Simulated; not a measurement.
With plane-wave PAW PBEsol, CuI in the hexagonal phase (P6_422; Cu on 3c, I on 3d) relaxes to a = 4.161 Å, c = 9.513 Å. Against the elements it lies at -0.012 eV/atom, with no fitted shifts.

The Kohn–Sham gap is 0.65 eV (indirect). The valence maximum lies at A and the conduction minimum at Γ. Electrons at the band edge weigh 0.12, 0.14, 0.14 mₑ (principal values). The hole mass is 0.34, 0.34, 0.61 mₑ (principal values). The magnetic state found is non-magnetic (starting moments vanished).

Perturbation theory gives ε∞ = 8.09 (xx = yy), 9.44 (zz). Born charges are Cu +1.10, I -1.10 e.

The start of the workflow was typed in or built on a structure type; neither database checked (COD, Materials Project) lists it. It is not the phase usual at ambient conditions (space group No. 216). The cell was relaxed with PBEsol under the symmetry of its start; its stability against distortions is not shown here. The workflow began spin-polarised and lost its moments. Point labels and valley counts follow the cell and symmetry of the run, lower than the named group. The references are the lowest solids computed at this level, not always the standard phases. Spin–orbit coupling is left out wherever it is not named.

Potentials: the earlier of the program's two PAW sets. The files were generated under PBE; for other functionals the program regenerates the frozen cores, and for LDA and PBEsol the local potential too.
